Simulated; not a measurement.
Does relaxation matter for the field gradients of LiF with Ba replacing Li?

Start: a supercell of LiF (rock salt type, Fm-3m) built from a structure deposited in the COD, with all atoms left at the host's positions.

Space group Fm-3m (No. 225); a = 12.0840 Å.

```csv
site,Wyckoff,site symmetry,x,y,z
Ba,4a,m-3m,0.0000,0.0000,0.0000
Li2,48h,m.m2,0.1667,0.1667,0.0000
Li5,32f,.3m,0.3333,0.1667,0.1667
Li15,24e,4m.m,0.5000,0.5000,0.3333
F28,32f,.3m,0.1667,0.1667,0.1667
F30,24e,4m.m,0.5000,0.5000,0.1667
F32,48i,m.m2,0.5000,0.3333,0.3333
F41,4b,m-3m,0.5000,0.5000,0.5000
```

One atom of each set is listed; the run and its k-mesh use a cell of 54 atoms with edges of 8.54, 8.54, 8.54 Å.

Level of theory: DFT, PBE, plane waves and PAW, scalar-relativistic, 420 eV cutoff, Γ-centred 3×3×3 k-points, Fermi–Dirac smearing 0.01 eV, cell charge +1.

The largest force at the start is 9.0 eV/Å. Relaxing the ions at fixed cell moves them by 0.332 Å at most (atom 30, F) and 0.139 Å rms.

```
site  moved (Å)              first shell before    first shell after  V_zz before (10²¹ V/m²)  η before
  Ba      0.000                   6 F at 2.01 Å        6 F at 2.35 Å                     0.00         –
 Li2      0.161                   6 F at 2.01 Å   6 F at 1.91–2.14 Å                    0.085      0.41
Li15      0.093                   6 F at 2.01 Å   6 F at 1.78–2.01 Å                    0.022      0.00
 F28      0.030                  6 Li at 2.01 Å  6 Li at 2.01–2.04 Å                     0.86      0.00
 F30      0.332  5 Li at 2.01 Å, 1 Ba at 2.01 Å  5 Li at 1.78–2.14 Å                    -6.18      0.00
 F32      0.003                  6 Li at 2.01 Å  6 Li at 1.91–2.01 Å                     0.46      0.14
```

**Question.** How do the gradients change?

**Answer.** 

```
site  V_zz after  η after  change of V_zz
  Ba        0.00        –            0.00
 Li2        0.15     0.52           +0.06
Li15      -0.079     0.00           -0.10
 F28        0.46     0.00           -0.40
 F30       -2.68     0.00           +3.50
 F32       -1.95     0.42           -2.41
```

The largest change of V_zz is on F30, from -6.18 to -2.68. Small gradients that grow severalfold: F32 (0.46 to -1.95). In per cent, |V_zz| changes by -57 to -47 on F (all sites that start above 0.5). Where |V_zz| stays above 0.1, η moves most on F32, from 0.14 to 0.42. V_zz changes sign on F32 (same axis), Li15 (same axis). Other sites with |V_zz| of 0.02 or less aren't listed.

The defect repeats with the cell of 54 atoms, so it feels its images: sites between two images don't show the values beside a lone defect, and zeros or small values of η there can come from the images' arrangement. A uniform background compensates the cell's charge. With these PAW files V_zz is typically within 2 to 3 % of all-electron values, but misses above 10 % occur on Li.
Before: Without spin–orbit coupling (the program notes it for Ba) the gradients can shift by some per cent, and by up to a factor of two, as the program warns. The cell keeps the host's lattice, where the PBE pressure is 21 GPa (in a charged cell this depends on the convention for the mean potential). The neighbours have not yet relaxed around the defect (largest force 9.0 eV/Å), so the values at and beside it are those of a strained start, not of the defect in a real crystal.
After: The relaxation keeps the site symmetry m-3m of the start, so the impurity can't leave its site; a start off the site could end lower. The cell keeps the host's lattice, where the PBE pressure is 12 GPa (in a charged cell this depends on the convention for the mean potential).

Run times: of two timed runs behind this (inputs of 54 atoms), the shorter took 64 s of wall time and the longer 3.3 min, on one thread of Arm Neoverse V1. Launch command: `dft run input.yaml --threads 1 --pin off --max-ram 3072MiB --backend cpu --events-out ev --progress --plain --runs-dir out`. The machines were shared, and the program was a development build.
